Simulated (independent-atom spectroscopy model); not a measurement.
**X-ray reflectivity of LiF / Al₂O₃**

Calculated: specular X-ray reflectivity by Parratt recursion with Névot-Croce roughness and Henke factors; no beam divergence or background; θ is the grazing angle of incidence, not 2θ. Photon energy 8047.8 eV; layers from the top.

```tsv
layer	density (g/cm³)	thickness (nm)	roughness of its top (nm)
LiF	2.63	11.8	0.63
Al₂O₃	3.95	substrate	0.57
```

```
θ (°)  log₁₀ R
  0.1     0.00
 0.15     0.00
  0.2    -0.01
 0.25    -0.02
  0.3    -1.43
 0.35    -1.57
  0.4    -1.60
 0.45    -1.83
  0.5    -2.23
 0.55    -2.87
  0.6    -3.97
 0.65    -3.41
  0.7    -3.06
 0.75    -3.01
  0.8    -3.13
 0.85    -3.41
  0.9    -3.92
 0.95    -4.83
    1    -4.53
 1.05    -4.09
  1.1    -3.95
 1.15    -4.00
  1.2    -4.21
 1.25    -4.61
  1.3    -5.38
 1.35    -5.69
  1.4    -5.03
 1.45    -4.80
  1.5    -4.78
 1.55    -4.92
  1.6    -5.23
 1.65    -5.83
  1.7    -6.94
 1.75    -6.04
  1.8    -5.66
 1.85    -5.56
  1.9    -5.64
 1.95    -5.87
    2    -6.33
 2.05    -7.35
  2.1    -7.25
 2.15    -6.59
  2.2    -6.39
 2.25    -6.39
  2.3    -6.56
 2.35    -6.91
  2.4    -7.61
```

The reflectivity stays below one half from 0.3° on. Away from its ends the grid shows 5 minima deeper than 0.02 in log₁₀ R, and log₁₀ R is -7.6 at 2.4°.
